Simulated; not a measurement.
### Question
AlRh (CsCl type, Pm-3m) is relaxed with the unnamed program at the PBE level (PAW). What lattice parameters of the conventional cell result?

### Answer
a = 3.001 Å.

The cell is a constructed one: a structure type filled with these elements; the Crystallography Open Database copy checked does not list it. Whether it is the stable phase at ambient conditions was not checked. The cell was relaxed with PBE under the symmetry of its start; whether a distortion lowers the energy is not shown. The run is not spin-polarised.

Potentials: the earlier of the program's two PAW sets.
